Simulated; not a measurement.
EuPt$_{2}$:
```xyz
6
Lattice="0.0000 3.8717 3.8717 3.8717 0.0000 3.8717 3.8717 3.8717 0.0000" Properties=species:S:1:pos:R:3 pbc="T T T"
Eu     3.8717     3.8717     3.8717
Eu     5.8075     5.8075     5.8075
Pt     0.9679     0.9679     0.9679
Pt     0.9679     2.9038     2.9038
Pt     2.9038     2.9038     0.9679
Pt     2.9038     0.9679     2.9038
```
The run started spin-polarised and ended ferromagnetic.

Relaxed with r²SCAN. Special points in fractions of this cell's reciprocal vectors: Γ (0.000, 0.000, 0.000); X (0.500, 0.000, 0.500); U (0.625, 0.250, 0.625); K (0.375, 0.375, 0.750); L (0.500, 0.500, 0.500); W (0.500, 0.250, 0.750).

Q: List the band energies nearest the Fermi level at these points for plane-wave PAW r²SCAN.

A: In eV from the Fermi level; about four levels below and three above (degenerate sets whole), none deeper than 8.9 eV; points with the same levels are listed once.

```csv
k,below,above
Γ ↑,-0.26 -0.26 -0.26 -0.20 -0.20 -0.20,0.23 0.23 0.23
X ↑,-0.26 -0.26 -0.24 -0.24,0.51 0.51 2.39 2.39
U ↑,-0.23 -0.22 -0.22 -0.04,0.98 2.02 2.36
L ↑,-0.27 -0.21 -0.16 -0.16,0.56 1.18 1.30 1.30
W ↑,-0.22 -0.22 -0.20 -0.20,0.23 0.23 2.34 2.34
Γ ↓,-1.95 -1.95 -1.95 -1.79 -1.79,0.09 0.09 0.48 0.48 0.48
X ↓,-1.77 -1.77 -1.72 -1.72,1.01 1.01 2.56 2.56
U ↓,-2.07 -2.06 -1.58 -1.20,0.06 1.50 2.37
L ↓,-1.95 -1.95 -1.56 -1.56,0.48 1.09 1.75 1.75
W ↓,-2.19 -2.19 -1.22 -1.22,0.41 0.41 2.93 2.93
```

Space group Fd-3m (cubic Laves (MgCu2 type)). The first step of the workflow began from a Materials Project structure, measured or hypothetical; the Crystallography Open Database files this formula in space group No. 227, but the cells were not matched. Its standing as an ambient phase is unchecked. The cell was relaxed with r²SCAN under the symmetry of its start; whether a distortion lowers the energy is not shown. The final state is ferromagnetic, chosen from 2 collinear starts compared on coarse meshes (ties went to the first, and starts can fall back to one state), not a proven ground state. The 4f shell is in the valence, and the state reached may lie above the lowest one. Other orbital occupations within this spin state were not tried. No Hubbard U is applied. Spin–orbit coupling is left out wherever it is not named.

Potentials: the later of the program's two PAW sets.
